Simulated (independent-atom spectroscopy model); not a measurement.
X-ray reflectivity of AlAs / CuO / Cu / Al₂O₃

Calculated: specular X-ray reflectivity by Parratt recursion with Névot-Croce roughness and Henke factors; no beam divergence or background; θ is the grazing angle of incidence, not 2θ. Photon energy 8047.8 eV; layers from the top.

| layer | density (g/cm³) | thickness (nm) | roughness of its top (nm) |
| --- | --- | --- | --- |
| AlAs | 3.64 | 4.53 | 0.52 |
| CuO | 5.79 | 47.9 | 0.86 |
| Cu | 8.3 | 2.68 | 0.1 |
| Al₂O₃ | 3.95 | substrate | 0.68 |

(θ (°), log₁₀ R): (0.070, -0.01), (0.090, -0.01), (0.110, -0.01), (0.130, -0.01), (0.150, -0.01), (0.170, -0.02), (0.190, -0.02), (0.210, -0.02), (0.230, -0.02), (0.250, -0.03), (0.270, -0.04), (0.290, -0.05), (0.310, -0.07), (0.330, -0.26), (0.350, -0.57), (0.370, -1.34), (0.390, -1.08), (0.410, -2.34), (0.430, -1.33), (0.450, -2.03), (0.470, -1.94), (0.490, -1.74), (0.510, -2.30), (0.530, -2.06), (0.550, -2.03), (0.570, -2.50), (0.590, -2.18), (0.610, -2.11), (0.630, -2.68), (0.650, -2.50), (0.670, -2.15), (0.690, -2.43), (0.710, -3.32), (0.730, -2.41), (0.750, -2.27), (0.770, -2.82), (0.790, -3.32), (0.810, -2.46), (0.830, -2.45), (0.850, -3.20), (0.870, -3.28), (0.890, -2.58), (0.910, -2.65), (0.930, -3.53), (0.950, -3.36), (0.970, -2.75), (0.990, -2.85), (1.010, -3.81), (1.030, -3.53), (1.050, -2.96), (1.070, -3.07), (1.090, -4.04), (1.110, -3.76), (1.130, -3.19), (1.150, -3.31), (1.170, -4.25), (1.190, -4.03), (1.210, -3.46), (1.230, -3.57), (1.250, -4.48)

The reflectivity stays below one half from 0.35° on. Away from its ends the grid shows 13 minima deeper than 0.02 in log₁₀ R, and log₁₀ R is -4.5 at 1.25°.
